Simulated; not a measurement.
Ta (bcc (W type), space group No. 229) at seven volumes, DFT-PBEsol with PAW potentials, scaled uniformly. One row is withheld.

| V (Å³/atom) | P (GPa) |
|---|---|
| 16.076 | 23.81 |
| 16.606 | 14.77 |
| 17.136 | 6.83 |
| 17.666 | 0.00 |
| 18.196 | -5.87 |
| 18.726 | ? |
| 19.256 | -15.24 |

Problem. Fit the shown pressures and predict the withheld one.

Solution. P = (3/2)B₀(x^(7/2) − x^(5/2))[1 + (3/4)(B′ − 4)(x − 1)] with x = (V₀/V)^(2/3). Least squares on the six rows gives V₀ = 17.668 Å³/atom, B₀ = 210 GPa, B′ = 3.91. At V = 18.726, x = 0.9620 and P = -10.90 GPa. The run itself gave -10.91 GPa.

Space group Im-3m (bcc (W type)). The PBEsol relaxation kept the symmetry of its start. No spin polarisation was allowed. Spin–orbit coupling is left out wherever it is not named.

Potentials: the earlier of the program's two PAW sets. The files were generated under PBE; for other functionals the program regenerates the frozen cores, and for LDA and PBEsol the local potential too.
